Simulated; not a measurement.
YRu$_{2}$Si$_{2}$ (space group I4/mmm)

```yaml
crystal:
  lattice:
    - [-2.08902, 2.08902, 4.79698]
    - [2.08902, -2.08902, 4.79698]
    - [2.08902, 2.08902, -4.79698]
  atoms:
    - { symbol: Y, position: [0.00000, 0.00000, 0.00000] }
    - { symbol: Si, position: [0.36832, 0.36832, 0.00000] }
    - { symbol: Si, position: [0.63168, 0.63168, 0.00000] }
    - { symbol: Ru, position: [0.25000, 0.75000, 0.50000] }
    - { symbol: Ru, position: [0.75000, 0.25000, 0.50000] }
```

The slice is a (100) plane (indices of the conventional cell) through the point (0.250, 0.750, 0.500) (fractional), spanned by u = [101] and v = [110] in vectors of this cell: u (4.18 Å) and v (9.59 Å, at 90° to u). It covers one period; positions are fractions (u, v).

All values below come from PBE (plane waves to 420 eV, PAW, scalar-relativistic). k mesh 16×16×16. These are valence fields of a PAW run, semicore shells included where kept as valence: close to a nucleus they are smooth pseudo fields. YRu2Si2 is run without spin polarisation. YRu2Si2 was relaxed with its symmetry unable to fall.

Question: Sketch the valence electron density on this plane as a map.

Answer: 
```tsv
v \ u	0.00	0.10	0.20	0.30	0.40	0.50	0.60	0.70	0.80	0.90
0.88	-0.5	-0.5	-0.5	-0.4	-0.7	-1.3	-0.7	-0.4	-0.5	-0.5
0.75	-1.1	-1.1	-0.9	-0.7	-0.5	-0.4	-0.5	-0.7	-0.9	-1.1
0.62	-0.5	-0.5	-0.5	-0.4	-0.7	-1.3	-0.7	-0.4	-0.5	-0.5
0.50	1.0	0.9	0.2	-0.4	-0.6	-0.6	-0.6	-0.4	0.2	0.9
0.38	-0.5	-0.6	-0.7	-0.8	-0.8	-0.7	-0.8	-0.8	-0.7	-0.6
0.25	-1.1	-1.1	-0.8	0.1	0.6	0.5	0.6	0.1	-0.8	-1.1
0.12	-0.5	-0.6	-0.7	-0.8	-0.8	-0.7	-0.8	-0.8	-0.7	-0.6
0.00	1.0	0.9	0.2	-0.4	-0.6	-0.6	-0.6	-0.4	0.2	0.9
```

Values: log₁₀ of the valence density in e/Å³. The scale is logarithmic, as a density can span decades between atoms and voids.
